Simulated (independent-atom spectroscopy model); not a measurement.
Calculated for a thin film: kinematic factor at the mean atomic weight, Rutherford cross section in the laboratory frame with L'Ecuyer screening, area = atoms × cross section. Energy loss, isotope splitting and nuclear resonances are left out, resolution is ideal, and atoms about as light as the ion give no peak. Conditions: 2 MeV ⁴He ions, scattering angle 170°.

Question: Which composition gives this spectrum?

```csv
energy (keV),relative intensity
1685,30.9
1834,100.0
```

In this model the signal per atom, relative to the largest, is 0.309 for the peak at 1685, 1.00 for the peak at 1834.

A. Nb₂W
B. Nb₃W
C. NbW₂
D. NbW

Answer: D. Assignments: 1685 Nb, 1834 W. Intensity over signal per atom gives Nb 30.9/0.309 ≈ 100, W 100.0/1.00 ≈ 100, in the ratio 1 : 1.
